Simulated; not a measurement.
hypothetical PbTe (zinc blende)

```
PbTe
1.0
    0.00000     3.60302     3.60302
    3.60302     0.00000     3.60302
    3.60302     3.60302     0.00000
Te Pb
1 1
Cartesian
  5.40453   5.40453   5.40453
  0.00000   0.00000   0.00000
```

The slice is a {100} plane (indices of the conventional cell) through the point (0.000, 0.000, 0.000) (fractional), spanned by u = [100] and v = [0 1 -1] in vectors of this cell: u (5.10 Å) and v (5.10 Å, at 90° to u). It covers one period; positions are fractions (u, v).

Level of theory: PBEsol (plane waves to 420 eV, PAW, scalar-relativistic). k mesh 8×8×8. Inside the PAW spheres the values are not all-electron values, and peaks at nuclei hang on which shells count as valence. PbTe was placed on the zincblende prototype; in this space group it isn't among the measured cells at hand, so it is a hypothetical phase, unless it forms under other conditions; the measured ambient cells at hand have space group No. 225. PbTe was relaxed with its symmetry unable to fall. Spin-orbit coupling is left out, though Pb and Te are heavy.

Three fields on this plane, each scaled to ten steps between its own extremes (0 low, 9 high; the total valence density on a logarithmic scale, the potential cut 8 eV below its top; x marks points blanked near nuclei; v = 0 in the bottom row):

Map A
```
|xxxxxxx7432233444443322347xxxxxx|
|xxxxxx964322334444433223469xxxxx|
|xxxxxx863222233444332222368xxxxx|
|xxxxx97432222333333322223479xxxx|
|xxxx9753221122233322211223579xxx|
|xx98754221111222222211112245789x|
|77664322111111122211111112234667|
|54433221111111111111111111223344|
|33322211110001111111000111122233|
|22222111100000000000000011112222|
|22222111100000000000000011112222|
|33322211100000000000000011122233|
|33333221110000000000000111223333|
|44433221110000000000000111223344|
|44443322110000000000000112233444|
|54443322110000000000000112233444|
|44443322110000000000000112233444|
|44433221110000000000000111223344|
|33333221110000000000000111223333|
|33322211100000000000000011122233|
|22222111100000000000000011112222|
|22222111100000000000000011112222|
|33322211110001111111000111122233|
|54433221111111111111111111223344|
|77664322111111122211111112234667|
|xx98754221111222222211112245789x|
|xxxx9753221122233322211223579xxx|
|xxxxx97432222333333322223479xxxx|
|xxxxxx863222233444332222368xxxxx|
|xxxxxx964322334444433223469xxxxx|
|xxxxxxx7432233444443322347xxxxxx|
|xxxxxxx7532233445443322357xxxxxx|
```

Map B
```
|xxxxxxx9864321111111234689xxxxxx|
|xxxxxx898643211111112346898xxxxx|
|xxxxxx997543211111112345799xxxxx|
|xxxxx99875422111111122457899xxxx|
|xxxx9997643211100011123467999xxx|
|xx89998654321100000112345689998x|
|99998765432111000001112345678999|
|88877654322110000000112234567788|
|66655443221100000000011223445566|
|44444332211000000000001122334444|
|33332221110000000000000111222333|
|22222111100000000000000011112222|
|11111111000000000000000001111111|
|11111100000000000000000000011111|
|11111000000000000000000000001111|
|11111000000000000000000000001111|
|11111000000000000000000000001111|
|11111100000000000000000000011111|
|11111111000000000000000001111111|
|22222111100000000000000011112222|
|33332221110000000000000111222333|
|44444332211000000000001122334444|
|66655443221100000000011223445566|
|88877654322110000000112234567788|
|99998765432111000001112345678999|
|xx89998654321100000112345689998x|
|xxxx9997643211100011123467999xxx|
|xxxxx99875422111111122457899xxxx|
|xxxxxx997543211111112345799xxxxx|
|xxxxxx898643211111112346898xxxxx|
|xxxxxxx9864321111111234689xxxxxx|
|xxxxxxx9864321111111234689xxxxxx|
```

Map C
```
|xxxxxxx0035678888888765300xxxxxx|
|xxxxxx001457788888887754100xxxxx|
|xxxxxx002467788888887764200xxxxx|
|xxxxx00035678888888887653000xxxx|
|xxxx0002467788889888877642000xxx|
|xx00001456788899999888765410000x|
|00000245678889999999888765420000|
|00023456788899999999988876543200|
|33445667888999999999998887665443|
|55566778889999999999999888776655|
|66777888899999999999999988877776|
|77778888999999999999999998888777|
|88888889999999999999999999888888|
|88888899999999999999999999988888|
|88888899999999999999999999988888|
|88888999999999999999999999998888|
|88888899999999999999999999988888|
|88888899999999999999999999988888|
|88888889999999999999999999888888|
|77778888999999999999999998888777|
|66777888899999999999999988877776|
|55566778889999999999999888776655|
|33445667888999999999998887665443|
|00023456788899999999988876543200|
|00000245678889999999888765420000|
|xx00001456788899999888765410000x|
|xxxx0002467788889888877642000xxx|
|xxxxx00035678888888887653000xxxx|
|xxxxxx002467788888887764200xxxxx|
|xxxxxx001457788888887754100xxxxx|
|xxxxxxx0035678888888765300xxxxxx|
|xxxxxxx0035678888888765300xxxxxx|
```

Question: Assign the maps to these fields: density of the lowest conduction band (whole band as if filled, smooth part); density of the highest valence band (whole band, smooth part); electrostatic potential energy of an electron, from the cell's mean.

Answer: A is the density of the highest valence band (whole band, smooth part); B is the density of the lowest conduction band (whole band as if filled, smooth part); C is the electrostatic potential energy of an electron, from the cell's mean.
